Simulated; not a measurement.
Total density of states per atom from r²SCAN+D4 (plane waves, PAW), in 0.25 eV bins, energy from the Fermi level:

(E (eV), states/eV/atom): (-7.85, 0.27); (-7.60, 0.36); (-7.35, 0.26); (-7.10, 0.15); (-6.85, 0.12); (-6.60, 0.12); (-6.35, 0.15); (-6.10, 0.15); (-5.85, 0.23); (-5.60, 0.29); (-5.35, 0.14); (-5.10, 0.15); (-4.85, 0.18); (-4.60, 0.66); (-4.35, 0.37); (-4.10, 0.59); (-3.85, 0.72); (-3.60, 0.77); (-3.35, 0.39); (-3.10, 0.80); (-2.85, 0.60); (-2.60, 0.34); (-2.35, 0.21); (-2.10, 0.18); (-1.85, 0.22); (-1.60, 0.24); (-1.35, 0.14); (-1.10, 0.94); (-0.85, 1.30); (-0.60, 0.69); (-0.35, 0.87); (-0.10, 0.31); (0.15, 0.30); (0.40, 0.13); (0.65, 0.09); (0.90, 0.03); (1.15, 0.00); (1.40, 0.00); (1.65, 0.00); (1.90, 0.00); (2.15, 0.00); (2.40, 0.00); (2.65, 0.00); (2.90, 0.03); (3.15, 0.09); (3.40, 0.10); (3.65, 0.11); (3.90, 0.12); (4.15, 0.14); (4.40, 0.18); (4.65, 0.23)

### Question
Which compound is it?
(A) Ti2F2N, M2XT2 MXene (hcp sites)-type layer
(B) Sc, flat triangular-type layer
(C) ScN4Si2, MA2Z4 (octahedral core, outer Z over the far inner Z)-type layer
(D) Si, flat triangular-type layer

### Answer
C, ScN4Si2, MA2Z4 (octahedral core, outer Z over the far inner Z)-type layer

Space group P-3m1 (MA2Z4 (octahedral core, outer Z over the far inner Z)-type). The layer was typed in or built on a layer type; whether it exists free-standing was not checked. The r²SCAN+D4 relaxation kept the symmetry of its start; whether a distortion lowers the energy is not shown. The workflow began spin-polarised and lost its moments.

Potentials: the later of the program's two PAW sets.
